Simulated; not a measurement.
Each is relaxed and computed with PBEsol in a plane-wave PAW code. Which is the only one with a gap?
A) MgS, rock salt
B) NbC, rock salt
C) ZrC, rock salt
D) BAs, rock salt

A, MgS, rock salt. MgS: gap 2.73 eV (indirect); ZrC: metal; NbC: metal; BAs: metal. Typed or built starts, not in the databases checked: BAs, rock salt. Not the usual ambient phase: BAs, rock salt. Unstable at this level: BAs, rock salt. All cells were relaxed under the symmetry of their starts (and spin orders); stability against distortions was not tested throughout. Rows with no word on spin ran without spin polarisation. Spin–orbit coupling is left out wherever it is not named.

Potentials: the later of the program's two PAW sets.
